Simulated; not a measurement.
A starting guess for TePb:

```
CELL_PARAMETERS angstrom
      4.18302     0.00000     0.00000
     -2.09151     3.62260     0.00000
      0.00000     0.00000     4.08242
ATOMIC_POSITIONS crystal
  Pb 0.00000 0.00000 0.00000
  Te 0.66667 0.33333 0.50000
```

Task: What pressure does DFT-r²SCAN with PAW potentials find here?

Result: 6.7 GPa.

Task: Cell and atoms are relaxed under the start's symmetry. What changes?

Result: The volume grows by 14.0 % and the energy changes by -80 meV/atom; space group P-6m2. Structure at the end of this first relaxation, on a coarse k-mesh:
```
CELL_PARAMETERS angstrom
      4.41274     0.00000     0.00000
     -2.20637     3.82154     0.00000
      0.00000     0.00000     4.18073
ATOMIC_POSITIONS crystal
  Pb 0.00000 0.00000 0.00000
  Te 0.66667 0.33333 0.50000
```

The cell is a constructed one: a structure type filled with these elements; neither database checked (COD, Materials Project) lists it. It is not the phase usual at ambient conditions (space group No. 225). Symmetry was held in the r²SCAN relaxation; its stability against distortions is not shown here. Scalar-relativistic: spin–orbit coupling is off unless named, which matters more the heavier the elements.

Potentials: the later of the program's two PAW sets.
